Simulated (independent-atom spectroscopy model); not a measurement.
## Microprobe k-ratios of DyBPd₃

Material: DyBPd₃, density 11.593 g/cm³ (from a cell in the Crystallography Open Database). Simulated microprobe data: single-scattering Monte Carlo (8000 tracks, Dirac elastic cross sections, Joy-Luo stopping), k-ratios against notional pure-element standards, absorption on the way out, no fluorescence or Coster-Kronig feeding. H to Be give no line. Absorption of lines under 1 keV comes from tables that are poor there, so their k-ratios are uncertain by tens of per cent; lines near an edge of the matrix are ill-defined too.

Beam 20 keV at normal incidence, take-off angle 52.5°.

```csv
line,mass share (%),k-ratio,k / mass fraction,escaping fraction,mean depth (nm)
Dy Lα,33.0,0.300,0.91,0.92,200
B Kα,2.2,0.0183,0.83,0.12,270
Pd Lα,64.8,0.599,0.92,0.75,240
```

Run: 1.1 s of CPU time on 1 thread of Intel(R) Xeon(R) Processor @ 2.60GHz (shared host), peak memory 0.87 GiB. The time includes the standards where they had not yet been cached.
